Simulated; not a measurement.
**CrSnS₃ as a free-standing sheet: computed properties**

CrSnS$_{3}$:
```
CELL_PARAMETERS angstrom
      6.27151     0.00000     0.00000
     -3.13576     5.43129     0.00000
      0.00000     0.00000    32.00000
ATOMIC_POSITIONS crystal
  Sn 0.00000 0.00000 0.54202
  Sn 0.00000 0.00000 0.45798
  Cr 0.33333 0.66667 0.50000
  S  0.39431 0.39431 0.45281
  S  0.00000 0.60569 0.45281
  S  0.60569 0.00000 0.45281
  Cr 0.66667 0.33333 0.50000
  S  0.60569 0.60569 0.54719
  S  0.00000 0.39431 0.54719
  S  0.39431 0.00000 0.54719
```
The run is spin-polarised; directions of the spins, atom by atom: 0 0 ↑ 0 0 0 ↑ 0 0 0.
The layer is periodic in x and y and isolated along z.

Method: the unnamed program at the PBE level (PAW). Lattice and atoms are relaxed at this level; other levels are named.

### Structure

```yaml
In-plane lattice: a = 6.272 Å
distance_between_the_outermost_nuclei: 3.02 Å
```

### Electronic structure

```yaml
band_gap: 0.22 eV (indirect)
valence_band_maximum: at Γ
conduction_band_minimum: at K
Ionisation potential (Kohn–Sham): 5.04 eV
Electron affinity (Kohn–Sham): 4.82 eV
Electron effective mass, in the valley at K: 1.6 mₑ
Hole effective mass, in the valley at Γ: 1.7 mₑ
```

### Magnetism

```yaml
magnetic_order: ferromagnetic
net_moment: 0.60 μB per atom
```

Space group P-31m (CrSiTe3-type). The layer was typed in or built on a layer type; whether it exists free-standing was not checked. The cell was relaxed with PBE under the symmetry of its start; its stability against distortions is not shown here. Magnetic state: ferromagnetic, chosen from 4 collinear starts compared on coarse meshes (ties went to the first, and starts can fall back to one state), not a proven ground state. No Hubbard U is applied. Scalar-relativistic: spin–orbit coupling is off unless named, which matters more the heavier the elements.

Potentials: the later of the program's two PAW sets.
